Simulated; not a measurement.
**Question.** Monolayer ScGe$_{2}$P$_{4}$ (MA2Z4 (octahedral core, outer Z over the far inner Z)-type, P-3m1 in the vacuum cell, 7 atoms) is relaxed with r²SCAN+D4 in a plane-wave PAW code. What in-plane lattice and thickness result?

**Answer.** a = 3.651 Å; 9.68 Å between the outermost nuclei.

Electronic character: metallic. Work function: 5.80 eV. Gap with spin–orbit coupling: none. Bader charges: P -1.06 to -0.51, Ge +0.74, Sc +1.65 e.

The layer was typed in or built on a layer type; whether it exists free-standing was not checked. Symmetry was held in the r²SCAN+D4 relaxation; whether a distortion lowers the energy is not shown. The workflow began spin-polarised and lost its moments. The cell computed holds one magnetic atom, so no antiferromagnetic order was within reach. Scalar-relativistic: spin–orbit coupling is off unless named, which matters more the heavier the elements.

Potentials: the later of the program's two PAW sets.
